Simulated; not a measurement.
## Computed properties of NiO

NiO:
```xyz
4
Lattice="1.4619 0.8440 4.7256 -1.4619 0.8440 4.7256 0.0000 -1.6880 4.7256" Properties=species:S:1:pos:R:3 pbc="T T T"
Ni     0.0000     0.0000     0.0000
O      0.0000     0.0000    10.6325
Ni     0.0000     0.0000     7.0884
O      0.0000     0.0000     3.5442
```
The run is spin-polarised; directions of the spins, atom by atom: ↑ 0 ↓ 0.

Space group R-3m (No. 166), nearly rock salt; conventional cell a = b = 2.924 Å, c = 7.088 Å, α = β = 90.00°, γ = 120.00°.

Method: PBEsol in a plane-wave PAW code. The cell and atoms are relaxed at this level. Other levels are named where they apply.

**Cell and energy**

```yaml
volume_per_atom: 8.75 Å³
density: 7.09 g/cm³
Formation energy from the elements (no fitted shifts): -0.60 eV/atom
```

**Electronic structure**

```yaml
band_gap: 0.73 eV (indirect)
valence_band_maximum: off the standard path, at k = (0.141, 0.328, 0.328) in fractions of the reciprocal vectors
conduction_band_minimum: off the standard path, at k = (0.258, 0.258, 0.479) in fractions of the reciprocal vectors
smallest_direct_gap_on_the_standard_path: 0.95 eV
electron_effective_mass: 0.90 mₑ (isotropic)
hole_effective_mass: 0.48, 0.94, 7.5 mₑ (principal values)
```

**Magnetism**

```yaml
magnetic_order: antiferromagnetic
net_moment: 0.00 μB per atom
```

**Mechanics**

```yaml
Bulk modulus (Birch–Murnaghan fit): 222 GPa
Pressure derivative B′: 4.5
```

**Dielectric response**

```yaml
Electronic dielectric constant ε∞ (DFPT): 22.0 (xx = yy), 22.7 (zz)
Born charges (a third of the trace): Ni +2.32, O -2.32 e
```

The cell lies within 0.08 Å of space group Fm-3m (rock salt), so the lower symmetry may be a remainder of the relaxation or due to the spin order. The PBEsol relaxation kept the symmetry of its start, as lowered by the spin order. Magnetic state: antiferromagnetic, chosen from 5 collinear starts compared on coarse meshes (ties went to the first, and starts can fall back to one state), not a proven ground state. Textbook magnetic order: antiferromagnetic. No Hubbard U is applied. Point labels and valley counts follow the cell and symmetry of the run, lower than the named group. The references are the lowest solids computed at this level, not always the standard phases (solids in place of the gases).

Potentials: the earlier of the program's two PAW sets. The files were generated under PBE; for other functionals the program regenerates the frozen cores, and for LDA and PBEsol the local potential too.
